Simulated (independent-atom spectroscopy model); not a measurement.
## Data sheet for CaMn₂P₂H₄O₁₀ from an independent-atom model

Density 2.77 g/cm³ (from a DFT-relaxed cell); formula mass 376 g/mol; mass fractions Ca 10.7 %, Mn 29.2 %, P 16.5 %, H 1.1 %, O 42.6 %.

**X-ray optical constants.** Calculated from Henke scattering factors for independent atoms, n = 1 − δ + iβ; rough below about 100 eV and near edges. The attenuation length counts photoabsorption alone, and no critical angle is given where β exceeds 0.3 δ.

```
hν (eV)          δ          β  attenuation length (μm)  critical angle (°)
  91.84  3.624e-02  1.477e-02                   0.0728                   –
     93  3.539e-02  1.431e-02                   0.0741                   –
  183.3  1.033e-02  4.065e-03                    0.132                   –
  392.4  2.538e-03  7.076e-04                    0.355                4.08
  524.9  1.233e-03  2.920e-04                    0.644                2.85
  676.8  9.524e-04  5.108e-04                    0.285                   –
  929.7  6.235e-04  1.810e-04                    0.586                2.02
   1060  4.921e-04  1.144e-04                    0.814                1.80
   2530  8.751e-05  7.668e-06                     5.09               0.758
22162.9  1.152e-06  8.008e-09                      556              0.0870
  24600  9.340e-07  5.305e-09                      756              0.0783
```

The total electron density is 0.816 per Å³.

**Core-loss edges.** Simulated for a thin specimen: atoms × partial cross section (first Born approximation, Dirac-Hartree-Slater continuum), single scattering, no white lines or giant resonances. The tabulated P 2p energy lies about 5 eV above that of elemental phosphorus, near the values of phosphates. Listed are K, p, d and f edges from 35 to 3200 eV; where a pair is split by more than 0.35 of the window only the lower edge is given, and overlap of windows is ignored.

Conditions: 300 keV beam, collection semi-angle 10 mrad, window 200 eV.

```tsv
edge (eV)	assignment	relative intensity	cross section (b)
47	Mn M2,3	72.2	48800
135	P L2,3	100.0	67500
346	Ca L2,3	11.4	15400
532	O K	14.9	2010
639	Mn L2,3	6.9	4640
2146	P K	0.11	75.6
```
